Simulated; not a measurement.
# Calculated with an electronic-structure code: YbCuSi, settings compared

The command:

```bash
dft run input.yaml --threads 1 --pin off --max-ram 2560MiB --backend cpu --events-out ev --progress --plain --runs-dir out
```

The input file (plane waves):

```yaml
crystal:
  lattice:
    - [2.090664, 3.644492, 0.02932]
    - [-2.123379, 3.66338, 0.02022]
    - [0.015754, 0.049516, 7.354478]
  atoms:
    - { symbol: Yb, position: [0.983236, 0.968237, 0.995368] }
    - { symbol: Yb, position: [0.030236, 0.940354, 0.478095] }
    - { symbol: Cu, position: [0.297647, 0.343798, 0.295153] }
    - { symbol: Cu, position: [0.616381, 0.618195, 0.769371] }
    - { symbol: Si, position: [0.304919, 0.31248, 0.737881] }
    - { symbol: Si, position: [0.623803, 0.653978, 0.259336] }
kpoints:
  mp_grid: { grid: [5, 5, 3], shift: [0.5, 0.0, 0.5] }
magnetization:
  spin_polarized: true
scf:
  occupations: { method: fermi_dirac }
hamiltonian:
  pseudopotentials: { kind: paw }
  xc: pbe
basis:
  ecutwfc: 420
output:
  forces: true
  stress: true
  eigenvalues: true
  write_density: true
  write_potential: true
  elf: true
  volumetric_format: npy
```

Origin of the cell: a strained cell with displaced atoms, so it need not be a known compound.

The smearing width isn't typed, so it takes its default of 0.1 eV.

Output of this run (shortened):

```
Pseudopotentials: kind: paw
Pseudopotential: Yb, paw, valence charge 24, recommended cutoff 420 eV (normal), Yb.paw
Pseudopotential: Cu, paw, valence charge 19, recommended cutoff 420 eV (normal), Cu.paw
Pseudopotential: Si, paw, valence charge 4, recommended cutoff 420 eV (normal), Si.paw
Functional definition: PBE
  exchange = pbe_x(kappa = kappa, mu = beta*pi^2/3)
  correlation = pbe_c(beta = beta)
Crystal: 6 atoms, lattice volume = 113.235 Å³
Basis set: ecut = 420 eV, 2213 PW (Γ), exchange–correlation on 60×60×100 points (8 copies of the dense FFT grid, shifted against one another)
Bands: 57, of which v1, the nominal top of the filled ones, is band 47 counted from 1 (46 counted from 0)
Symmetry: 1 space group operations
Space group: P1 (ITA 1), of the structure as read, at distance tolerance 4.8e-5 Å
[… 7 lines left out …]
Initial density: superposition of atomic densities (chi_scale 0.1, normalization cell)
Functional: x = pbe(κ = 0.804, μ = 0.219515), c = pbe(β = 0.066725)
SCF iter   1: F=—  HF=-42119.771306 eV  Δρ=1.27e-1  dr2=5.52e1  dr2_m=0.00e0  M=0.000 μB ∫|m|=0.000 μB  defer=14
SCF iter   2: F=—  HF=-42117.809764 eV  Δρ=8.80e-2  dr2=3.25e1  dr2_m=0.00e0  M=0.000 μB ∫|m|=0.000 μB  defer=47
SCF iter   3: F=—  HF=-42118.079898 eV  Δρ=9.14e-2  dr2=4.65e1  dr2_m=0.00e0  M=0.000 μB ∫|m|=0.000 μB  defer=63
SCF iter   4: F=—  HF=-42116.428803 eV  Δρ=4.38e-2  dr2=7.62e0  dr2_m=0.00e0  M=0.000 μB ∫|m|=0.000 μB  defer=45
SCF iter   5: F=—  HF=-42115.058549 eV  Δρ=2.74e-2  dr2=3.48e0  dr2_m=0.00e0  M=0.000 μB ∫|m|=0.000 μB  defer=71
[… 44 lines left out …]
SCF iter  50: F=—  HF=-42114.401870 eV  Δρ=1.23e-5  dr2=5.97e-7  dr2_m=0.00e0  M=0.000 μB ∫|m|=0.000 μB  defer=55
SCF iter  51: F=—  HF=-42114.401870 eV  Δρ=1.09e-5  dr2=7.17e-7  dr2_m=0.00e0  M=0.000 μB ∫|m|=0.000 μB  defer=55
SCF iter  52: F=—  HF=-42114.401870 eV  Δρ=6.63e-6  dr2=2.66e-7  dr2_m=0.00e0  M=0.000 μB ∫|m|=0.000 μB  defer=55
SCF iter  53: F=—  HF=-42114.401870 eV  Δρ=6.50e-6  dr2=2.50e-7  dr2_m=0.00e0  M=0.000 μB ∫|m|=0.000 μB  defer=55
SCF iter  54: F=-42114.401870 eV  HF=-42114.401870 eV  Δρ=1.39e-6  dr2=9.11e-9  dr2_m=0.00e0  M=0.000 μB ∫|m|=0.000 μB
SCF 1 converged in 54 iterations: F = -42114.401870 eV  dr2 = 9.11e-9
SCF converged after 54 iterations
Magnetization: 0.0000 μB (47.0000 up, 47.0000 down)
Absolute magnetization: 0.0000 μB (∫|ρ↑−ρ↓|)
Spin contamination: 0.0000 ħ² per cell (⟨S²⟩ above its minimum at these occupations)
Per-site moments (μB) at R_I (Å): [(0.0, 1.167474), (0.0, 1.062353), (0.0, 0.963795), (0.0, 0.936416), (0.0, 0.936416), (0.0, 0.963795)]
Free energy (F): -42114.401870 eV
Harris-Foulkes:  -42114.401870 eV  (|F-HF|=9.69e-9)
Internal energy: -42114.095546 eV  (E = F + TS)
E sigma→0 (E₀):  -42114.248708 eV
Entropy (-TS):   -0.306323 eV (-51.054 meV/atom)
Fermi energy:    12.429004 eV
--- Per-component energies (eV) ---
  E_band       = -743.002890
  E_kinetic    = 1403.559596
  E_local      = -22375.600166  (includes V_loc(G=0)·N_el)
  E_nonlocal   = 1893.560758
  E_hartree    = 9857.472874
  E_xc         = -624.180466
  E_vxc        = -741.991326  (∫ρ·V_xc dr)
  E_paw        = -19036.278396  (= ΣΔE_a)
  E_vpaw       = -637.469823  (= ΣTr[D̂ρ^β])
  E_aug_tail   = 0.000577  (compensation charges beyond the density's cutoff)
  E_ewald      = -13232.630323
  E_smearing   = -0.306323  (= −TS)
  Σ components = -42114.401870   (vs F -42114.401870, Δ=0.00e0)
[… 2 lines left out …]
  atom   2  Yb    -1.881579    -0.332959     1.981835
  atom   3  Cu     0.887553    -0.790024    -0.944881
  atom   4  Cu     0.090954     1.235924    -0.364533
  atom   5  Si     0.325521    -0.885443    -0.221531
  atom   6  Si     0.835335     0.995693    -0.872674
  max |Σ_I F_I| component: 1.29e-5 eV/Å
--- Stress (GPa, compression-positive) ---
       -0.046001       0.137829      -2.503978
        0.137829       1.308433      -1.001981
       -2.503978      -1.001981       1.299812
  P = ⅓ Tr σ = 0.8541 GPa (8.541 kbar)
```

The same input was run again with these changes:

1. `scf.occupations.width` default → 0.025
2. `hamiltonian.xc` pbe → r2scan; `kpoints.mp_grid.grid` [5, 5, 3] → [8, 8, 4]; `hamiltonian.dispersion` default → d3bjatm
3. `scf.occupations.method` fermi_dirac → cold; `scf.occupations.width` default → 0.025
4. `hamiltonian.hubbard` default → { sites: [{ species: Si, l: g, u_eff: 4.0 }] }; `scf.max_iter` default → 50

| run | end | SCF iterations | P (GPa) | max force component (eV/Å) | moment (μB) | ΔE(σ→0) (meV/atom) |
| --- | --- | --- | --- | --- | --- | --- |
| base | converged | 54 | 0.85 | 1.982 | 0.00 | 0 |
| 1 | converged | 60 | 0.75 | 1.953 | 0.31 | 1.05 |
| 2 | cut by time | 51 | – | – | – | – |
| 3 | converged | 48 | 0.73 | 1.949 | 0.44 | 0.97 |
| 4 | input refused | 0 | – | – | – | – |

Energies are compared only where functional, datasets, charge and starting cell are the same.

Caveats of the base run: f shells without a U or exact exchange are poorly placed; no moments, though an odd count or open d shells may carry them; no spin-orbit coupling, though heavy elements are present; spin is on but no moment was typed; the k mesh is coarse if the cell is a metal.

Run 1: one start, so the magnetic state may not be the lowest.
Run 3: one start, so the magnetic state may not be the lowest.

The base run ran for 74 s of wall time on 1 CPU thread(s) of a shared host, from the program's own first density.
